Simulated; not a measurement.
# Is this InSb2As3 stable against decomposition?

All numbers below come from an electronic-structure code, DFT PBE, scalar-relativistic, plane waves, PAW. All cells share a 420 eV cutoff and Γ-centred k meshes spaced about 0.3 Å⁻¹ or finer (0.25 for metals, 2π included). No spin polarisation.

The zero of energy is the elements' standard structures at the same level; no fitted shifts are applied.

These are static total energies at zero pressure. Spin–orbit coupling, which can matter for Sb, is left out. The reference form of As is held partly by dispersion forces, which this level lacks.

The competitors are the elements and 9 reference phases of this chemical system (from databases or known types, among them In2Sb, In2SbAs, In3As, In3Sb, In5Sb3, InAs, InSb, InSb3), relaxed at the same level; other known phases may be missing.

The candidate was reached from: a relaxed cell, shaken at random and relaxed again.

```yaml
crystal:
  lattice:
    - [9.27885, -2.02213, 0.00000]
    - [9.27885, 2.02213, 0.00000]
    - [-0.63801, 0.00000, 4.15457]
  atoms:
    - { symbol: In, position: [0.99112, 0.99112, 0.98186] }
    - { symbol: Sb, position: [0.32385, 0.32385, 0.29410] }
    - { symbol: Sb, position: [0.65939, 0.65939, 0.62977] }
    - { symbol: As, position: [0.83913, 0.83913, 0.87613] }
    - { symbol: As, position: [0.17501, 0.17501, 0.20276] }
    - { symbol: As, position: [0.51334, 0.51334, 0.51539] }
```

Q: Where does it stand against these competitors?

A: Not stable. Its formation energy is -0.013 eV/atom. The lowest competing mixture at this composition is this:

```json
{"phase": "InAs", "space group": "F-43m (No. 216)", "source": "Materials Project", "share of atoms": "0.3333", "ΔE_f (eV/atom)": "-0.244"}
{"phase": "SbAs", "space group": "R3m (No. 160)", "source": "Materials Project", "share of atoms": "0.6667", "ΔE_f (eV/atom)": "-0.010"}
```

The mixture lies at -0.088 eV/atom, and the candidate lies 75 meV/atom above it (74 meV/atom from unrounded values). The candidate matches no cell in the subsets of the Crystallography Open Database and the Materials Project at hand. It is metastable at best. Phonons aren't part of this comparison.
